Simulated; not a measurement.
BeF₂:
```cif
data_Be3F6
_chemical_formula_sum 'Be3 F6'
_space_group_name_H-M_alt 'P 1'
_space_group_IT_number 1
_cell_length_a 4.67917
_cell_length_b 4.67917
_cell_length_c 5.13661
_cell_angle_alpha 90.000
_cell_angle_beta 90.000
_cell_angle_gamma 120.000
loop_
_space_group_symop_operation_xyz
  'x, y, z'
loop_
_atom_site_label
_atom_site_type_symbol
_atom_site_fract_x
_atom_site_fract_y
_atom_site_fract_z
_atom_site_occupancy
Be1 Be 0.46303 0.00000 0.33333 1
Be2 Be 0.00000 0.46303 0.66667 1
Be3 Be 0.53697 0.53697 0.00000 1
F1 F 0.41260 0.27889 0.22289 1
F2 F 0.72111 0.13371 0.55622 1
F3 F 0.86629 0.58740 0.88956 1
F4 F 0.27889 0.41260 0.77711 1
F5 F 0.13371 0.72111 0.44378 1
F6 F 0.58740 0.86629 0.11044 1
```

Relaxed with the unnamed program at the r²SCAN level (PAW). Indices refer to the conventional cell of P3_121, a = 4.679 Å, b = 4.679 Å, c = 5.137 Å, α = 90.00°, β = 90.00°, γ = 120.00°.

Task: Simulate the powder diffraction pattern (neutron, λ = 1.5401 Å; lines above 1 %) up to 2θ = 90°.

Result: Simulated powder pattern, neutron, λ = 1.5401 Å (kinematic, ideal powder, no thermal factors, coherent scattering alone; the 30 strongest lines at most, above 1 %, up to 2θ = 90°):

```tsv
2θ (°)	d (Å)	I/Imax (%)	hkl
21.91	4.052	17	(1 0 -1 0)
28.01	3.181	100	(1 0 -1 1)+(0 1 -1 1)
38.43	2.340	15	(1 1 -2 0)
41.58	2.169	18	(0 1 -1 2)+(1 0 -1 2)
42.41	2.129	8.8	(1 1 -2 1)
44.67	2.026	7.8	(2 0 -2 0)
48.23	1.885	10	(0 2 -2 1)+(2 0 -2 1)
52.88	1.730	26	(1 1 -2 2)
57.91	1.591	19	(2 0 -2 2)+(0 2 -2 2)
58.45	1.577	7.5	(1 0 -1 3)+(0 1 -1 3)
60.37	1.532	2.1	(2 1 -3 0)
63.29	1.468	34	(2 1 -3 1)+(1 2 -3 1)
67.74	1.382	8.6	(1 1 -2 3)
71.66	1.315	27	(2 1 -3 2)+(1 2 -3 2)
72.15	1.308	28	(0 2 -2 3)+(2 0 -2 3)
72.24	1.306	29	(3 0 -3 1)+(0 3 -3 1)
77.96	1.224	18	(0 1 -1 4)+(1 0 -1 4)
80.20	1.195	17	(0 3 -3 2)+(3 0 -3 2)
82.34	1.170	5.4	(2 2 -4 0)
84.84	1.142	32	(1 2 -3 3)+(2 1 -3 3)
84.93	1.141	8.4	(2 2 -4 1)
86.32	1.126	17	(1 1 -2 4)
86.50	1.124	27	(3 1 -4 0)
89.07	1.098	10	(3 1 -4 1)+(1 3 -4 1)
```

The workflow started from an entry of the Crystallography Open Database (COD), which files this formula under 4 space groups. Whether it is the stable phase at ambient conditions was not checked. The cell was relaxed with r²SCAN under the symmetry of its start; its stability against distortions is not shown here.

Potentials: the later of the program's two PAW sets.
